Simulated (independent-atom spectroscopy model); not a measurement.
# Angle-resolved photoemission from 18 nm HfO₂ on SrTiO₃

Model calculation of the angle-resolved photoelectron peak ratio of a uniform film on a substrate, with effective attenuation lengths from TPP-2M inelastic mean free paths (nominal band gaps) corrected for elastic scattering by the single-scattering albedo, Dirac-Hartree-Slater cross sections, magic-angle geometry in the dipole approximation. Angles are from the surface normal. Film HfO₂ (8.9 g/cm³) on SrTiO₃ (5.12 g/cm³), photon energy 9251.7 eV, peaks Hf 3p3/2 (film) and Ti 1s (substrate).

Attenuation lengths: 7.65 nm for the film peak in the film, 4.87 nm for the substrate peak in the film and 5.83 nm in the substrate.

The ratio is R = R∞·[1 − exp(−d/(L_f cos θ))]/exp(−d/(L_s cos θ)), with L_f and L_s the first two lengths and R∞ = 1.630 the ratio of the bulk signals, which holds the third.

```
emission angle (°)  film/substrate ratio
                 0                  59.6
                10                  63.4
                20                  76.7
                30                   109
                40                   195
                45                   294
```
